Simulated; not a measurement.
A run. Input:

Input:
```yaml
crystal:
  lattice:
    - [7.0211038029, 0.0, 0.0]
    - [0.0, 7.0211038029, 0.0]
    - [0.0, 0.0, 7.2990911765]
  atoms:
    - { symbol: In, position: [0.155160274, 0.155160274, 0.2634873824] }
    - { symbol: In, position: [0.844839726, 0.844839726, 0.7365126176] }
    - { symbol: In, position: [0.344839726, 0.655160274, 0.7634873824] }
    - { symbol: In, position: [0.655160274, 0.344839726, 0.2365126176] }
    - { symbol: In, position: [0.844839726, 0.844839726, 0.2634873824] }
    - { symbol: In, position: [0.155160274, 0.155160274, 0.7365126176] }
    - { symbol: In, position: [0.655160274, 0.344839726, 0.7634873824] }
    - { symbol: In, position: [0.344839726, 0.655160274, 0.2365126176] }
    - { symbol: In, position: [0.5, 0.0, 0.0] }
    - { symbol: In, position: [0.5, 0.0, 0.5] }
    - { symbol: In, position: [0.0, 0.5, 0.5] }
    - { symbol: In, position: [0.0, 0.5, 0.0] }
    - { symbol: Ru, position: [0.6559451275, 0.6559451275, 0.0] }
    - { symbol: Ru, position: [0.3440548725, 0.3440548725, 0.0] }
    - { symbol: Ru, position: [0.8440548725, 0.1559451275, 0.5] }
    - { symbol: Ru, position: [0.1559451275, 0.8440548725, 0.5] }
kpoints:
  mp_grid: { grid: [4, 4, 4] }
hamiltonian:
  xc: r2scan
  pseudopotentials: { kind: paw }
scf:
  occupations: { method: gaussian, width: 0.01 }
relax:
  f_tol: 0.01
  max_steps: 60
  cell: { stress_tol: 0.008 }
output: { eigenvalues: true }
```

Output (shortened):

```
Pseudopotential: In, paw, valence charge 13
Pseudopotential: Ru, paw, valence charge 16
Functional definition: r2SCAN
Crystal: 16 atoms, lattice volume = 359.815 Å³
Basis set: ecut = 500 eV, 9159 PW (Γ), exchange–correlation on 216×216×216 points (64 copies of the dense FFT grid, shifted against one another)
Bands: 132, of which v1, the nominal top of the filled ones, is band 110 counted from 1 (109 counted from 0)
Symmetry: 16 space group operations
Space group: P42/mnm (ITA 136), of the structure as read, at distance tolerance 7.1e-5 Å
k-points: 18 of 64
SCF 1 converged in 8 iterations: F = -90908.533527 eV  dr2 = 8.77e-8
relax step   1: F+E_penalty+E_count = -90908.53352727 eV  Δ(F+E_penalty+E_count) = +0.000e0 eV  max|allowed force component| = 4.319e-3 eV/Å  Δτ_max = 0.0000 Å  P = +0.008 GPa  Ω = 359.815 Å³  (8 SCF iters, dr2 threshold 1.00e-7 eV, accepted)
Crystal: 16 atoms, lattice volume = 359.965 Å³
SCF 2 converged in 8 iterations: F = -90908.533210 eV  dr2 = 6.43e-10
relax step   2: F+E_penalty+E_count = -90908.53320983 eV  Δ(F+E_penalty+E_count) = +3.174e-4 eV  max|allowed force component| = 1.634e-2 eV/Å  Δτ_max = 0.0040 Å  P = -0.011 GPa  Ω = 359.965 Å³  energy of the carried Pulay correction = -3.217e-5 eV  (8 SCF …
Crystal: 16 atoms, lattice volume = 359.864 Å³
SCF 3 converged in 10 iterations: F = -90908.533547 eV  dr2 = 2.15e-12
relax step   3: F+E_penalty+E_count = -90908.53354667 eV  Δ(F+E_penalty+E_count) = -1.940e-5 eV  max|allowed force component| = 3.590e-4 eV/Å  Δτ_max = 0.0009 Å  P = -0.001 GPa  Ω = 359.864 Å³  energy of the carried Pulay correction = -1.051e-5 eV  (10 SCF iters, accepted)
Crystal: 16 atoms, lattice volume = 359.864 Å³
SCF 4 converged in 4 iterations: F = -90908.533552 eV  dr2 = 1.44e-12
relax step   4: F+E_penalty+E_count = -90908.53355197 eV  Δ(F+E_penalty+E_count) = -5.298e-6 eV  max|allowed force component| = 3.587e-4 eV/Å  Δτ_max = 0.0000 Å  P = -0.001 GPa  Ω = 359.864 Å³  stress off target by 2.99e-3 GPa  SCF on the basis re-selected at …
SCF converged after 4 iterations
Stability not checked: this state was not tested for a lower state beside it, because too few of the mixer's solves of this state at the end of the SCF gave a …
Free energy (F): -90908.533552 eV
Harris-Foulkes:  -90908.533552 eV  (|F-HF|=0.00e0)
Internal energy: -90908.533552 eV  (E = F + TS)
E sigma→0 (E₀):  -90908.533552 eV
Fermi energy:    12.249898 eV
--- Per-component energies (eV) ---
  E_band       = -972.768768
  E_kinetic    = 4980.951279
  E_local      = -21702.505039  (includes V_loc(G=0)·N_el)
  E_nonlocal   = 5784.617152
  E_hartree    = 8405.839834
  E_xc         = -3154.821280
  E_vxc        = -2358.605217  (∫ρ·V_xc dr)
  E_paw        = -64121.099816  (= ΣΔE_a)
  E_vpaw       = -4654.860205  (= ΣTr[D̂ρ^β])
  E_aug_tail   = 0.000435  (compensation charges beyond the density's cutoff)
  E_vtau       = 165.953238  (kinetic-family band-sum trace: ∫τ·v_τ [+ j·A + Jᵃ·Aᵃ] dr)
  E_ewald      = -21111.858845
  E_core_change = 10.342728  (= ΣΔE_core)
  E_smearing   =  0.000000  (= −TS)
  E_closure    =  0.000000  (closes the sum)
  Σ components = -90908.533552   (vs F -90908.533552, Δ=0.00e0)
--- Forces (eV/Å), atoms counted from 1 ---
  atom   1  In    -0.00008288    -0.00008288     0.00014452
  atom   2  In     0.00008288     0.00008288    -0.00014452
  atom   3  In     0.00008288    -0.00008288     0.00014452
  atom   4  In    -0.00008288     0.00008288    -0.00014452
  atom   5  In     0.00008288     0.00008288     0.00014452
  atom   6  In    -0.00008288    -0.00008288    -0.00014452
  atom   7  In    -0.00008288     0.00008288     0.00014452
  atom   8  In     0.00008288    -0.00008288    -0.00014452
  atom   9  In     0.00000000     0.00000000     0.00000000
  atom  10  In     0.00000000     0.00000000     0.00000000
  atom  11  In     0.00000000     0.00000000     0.00000000
  atom  12  In     0.00000000     0.00000000     0.00000000
  atom  13  Ru    -0.00035867    -0.00035867     0.00000000
  atom  14  Ru     0.00035867     0.00035867     0.00000000
  atom  15  Ru     0.00035867    -0.00035867     0.00000000
  atom  16  Ru    -0.00035867     0.00035867     0.00000000
  max |Σ_I F_I| component: 1.19e-17 eV/Å
--- Stress (GPa, compression-positive) ---
       -0.000674       0.000000       0.000000
        0.000000      -0.000674       0.000000
        0.000000       0.000000      -0.002991
  P = ⅓ Tr σ = -0.0014 GPa (-0.014 kbar)
--- Band table (eV; the first three rows and the last of 18) ---
  k-point 0: bands = ["-61.9693", "-61.9691", "-61.9639", "-61.9639", "-31.2682", "-31.2682", "-31.2642", "-31.2639", "-31.2559", "-31.2532", "-31.2323", "-31.2297", "-31.2236", "-31.2236", "-31.1804", "-31.1804", "-3.0982", "-3.0982", "-3.0936", "-3.0717", …
  k-point 1: bands = ["-61.9693", "-61.9691", "-61.9639", "-61.9639", "-31.2682", "-31.2682", "-31.2642", "-31.2639", "-31.2555", "-31.2536", "-31.2319", "-31.2301", "-31.2236", "-31.2236", "-31.1804", "-31.1804", "-3.0876", "-3.0876", "-3.0658", "-3.0512", …
  k-point 2: bands = ["-61.9692", "-61.9692", "-61.9639", "-61.9639", "-31.2682", "-31.2682", "-31.2640", "-31.2640", "-31.2545", "-31.2545", "-31.2310", "-31.2310", "-31.2236", "-31.2236", "-31.1804", "-31.1804", "-3.0746", "-3.0746", "-3.0102", "-3.0102", …
  k-point 17: bands = ["-61.9691", "-61.9691", "-61.9640", "-61.9640", "-31.2715", "-31.2715", "-31.2608", "-31.2608", "-31.2541", "-31.2541", "-31.2310", "-31.2310", "-31.2235", "-31.2235", "-31.1809", "-31.1809", "-3.0606", "-3.0606", "-3.0249", "-3.0249", …
--- Relaxed structure (3 steps of the walk, 2 accepted, 1 SCFs on fresh bases) ---
  F+E_penalty+E_count = -90908.53355197 eV   max|allowed force component| = 3.587e-4 eV/Å   (the final SCF, on the basis selected at the relaxed cell)
  cell:  # Å, volume = 359.8642 Å³
    - [7.021996917138756, 0.0, 0.0]
    - [0.0, 7.021996917138756, 0.0]
    - [0.0, 0.0, 7.2982273748988575]
  atoms:
    - { symbol: In, position: [0.15519667493091344, 0.15519667493091344, 0.26359876453749703] }
    - { symbol: In, position: [0.8448033250690865, 0.8448033250690865, 0.7364012354625031] }
    - { symbol: In, position: [0.3448033250690865, 0.6551966749309134, 0.7635987645374971] }
    - { symbol: In, position: [0.6551966749309134, 0.3448033250690865, 0.23640123546250308] }
    - { symbol: In, position: [0.8448033250690865, 0.8448033250690865, 0.26359876453749703] }
    - { symbol: In, position: [0.15519667493091344, 0.15519667493091344, 0.7364012354625031] }
    - { symbol: In, position: [0.6551966749309134, 0.3448033250690865, 0.7635987645374971] }
    - { symbol: In, position: [0.3448033250690865, 0.6551966749309134, 0.23640123546250308] }
    - { symbol: In, position: [0.5, 0.0, 0.0] }
    - { symbol: In, position: [0.5, 0.0, 0.5000000000000001] }
    - { symbol: In, position: [0.0, 0.5, 0.5000000000000001] }
    - { symbol: In, position: [0.0, 0.5, 0.0] }
    - { symbol: Ru, position: [0.6559940030278938, 0.6559940030278938, 0.0] }
    - { symbol: Ru, position: [0.34400599697210615, 0.34400599697210615, 0.0] }
    - { symbol: Ru, position: [0.8440059969721061, 0.15599400302789382, 0.5000000000000001] }
    - { symbol: Ru, position: [0.15599400302789382, 0.8440059969721061, 0.5000000000000001] }
```

Cost: around 9 core-minutes (rough) on shared cores.

Space group P4_2/mnm. The first step of the workflow began from a Materials Project structure, measured or hypothetical; the Crystallography Open Database copy checked does not list it. Its standing as an ambient phase is unchecked. The r²SCAN relaxation kept the symmetry of its start; its stability against distortions is not shown here. The run is not spin-polarised. Scalar-relativistic: spin–orbit coupling is off unless named, which matters more the heavier the elements.

Potentials: the later of the program's two PAW sets.

The program is a plane-wave DFT code.
